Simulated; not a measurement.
**Sc$_{2}$Pb: course of a relaxation**

Level of theory: DFT PBE, scalar-relativistic, plane waves, PAW. Settings: 420 eV cutoff, 15×15×6 k-mesh, Gaussian smearing of 0.10 eV, no spin polarisation.

What was changed in Sc2C: C → Pb on all its sites, cell and atoms relaxed.

Spin–orbit coupling is left out, which can shift energies with elements as heavy as these.

Input:

```yaml
crystal:
  lattice:
    - [3.3969502132, 0.0, 0.0]
    - [-1.6984751066, 2.9418451801, 0.0]
    - [0.0, 0.0, 7.6579234034]
  atoms:
    - { symbol: Sc, position: [0.6666666667, 0.3333333333, 0.8358820951] }
    - { symbol: Sc, position: [0.3333333333, 0.6666666667, 0.1641179049] }
    - { symbol: Pb, position: [0.0, 0.0, 0.5] }
basis:
  ecutwfc: 420
kpoints:
  mp_grid: { grid: [15, 15, 6] }
hamiltonian:
  xc: pbe
scf:
  occupations: { method: gaussian, width: 0.1 }
output:
  forces: true
  stress: true
  eigenvalues: true
relax:
  adjacent_minimum: "off"
  f_tol: 0.01
  max_steps: 60
  cell: { stress_tol: 0.1 }
```

F is the free energy. Steps run on the plane waves of an earlier cell, but the last one, and at times one on the way, on a freshly chosen basis, so a repeated geometry can differ a little in energy.

Steps:

```
step F − F(1) (eV) largest force component (eV/Å) V (Å³/atom) P (GPa)
   1         0.0000                           0.009       25.509    -0.18
   2        -0.0003                           0.014       25.394     0.07
   3        -0.0004                           0.000       25.427     0.00
   4        -0.0004                           0.000       25.427     0.00
```

Relaxed structure:

```xyz
3
Lattice="3.3892 0.0000 0.0000 -1.6946 2.9352 0.0000 0.0000 0.0000 7.6681" Properties=species:S:1:pos:R:3 pbc="T T T"
Sc    1.6946    0.9784    6.4090
Sc    0.0000    1.9568    1.2591
Pb    0.0000    0.0000    3.8340
```

It takes space group P-3m1 (No. 164, trigonal). Conventional cell: a = 3.389 Å, b = 3.389 Å, c = 7.668 Å, α = 90.00°, β = 90.00°, γ = 120.00°. Sc (site symmetry 3m) has 9 Sc at 3.19 to 3.39 Å and 3 Pb at 3.23 Å as nearest neighbours. Around Pb (site symmetry -3m) lie 6 Sc at 3.23 Å and 6 Pb at 3.39 Å.

The run converged. The run took roughly 100 core-seconds.